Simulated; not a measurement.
Here is the system:

TiO$_{2}$:
Space group Pnma (No. 62); a = 5.975 Å, b = 3.771 Å, c = 9.045 Å, α = β = γ = 90.00°

| atom | site | symmetry | x | y | z |
|---|---|---|---|---|---|
| Ti | 4c | .m. | 0.0053 | 0.7500 | 0.3640 |
| O | 4c | .m. | 0.0325 | 0.2500 | 0.4174 |
| O | 4c | .m. | 0.2479 | 0.2500 | 0.7407 |

This is the PBE-relaxed structure.

Task: All from DFT-PBE with PAW potentials, unless another level is named. Give the HSE06 gap on the PBE cell.

Result: 4.53 eV.

Task: Next, the formation energy from the elements (no fitted shifts)?

Result: -292 kJ/mol of atoms.

Task: And the hole effective mass?

Result: 1.6, 5.9, 6.8 mₑ (principal values).

Task: What about the electron effective mass?

Result: 1.5, 1.7, 7.2 mₑ (principal values).

Task: And the weight of the valence-edge state by species (Voronoi cells)?

Result: O 97 %, Ti 3 %.

Task: And the conduction-band minimum?

Result: at Γ.

The workflow started from a Materials Project entry (that database holds measured and hypothetical structures alike); the Crystallography Open Database files this formula in space group No. 62, but the cells were not matched. It is not the phase usual at ambient conditions (space group No. 61, 136, 141). Symmetry was held in the PBE relaxation; phonons on a q-mesh show no instability. The run is not spin-polarised. The references are the lowest solids computed at this level, not always the standard phases (solids in place of the gases).

Potentials: the later of the program's two PAW sets.
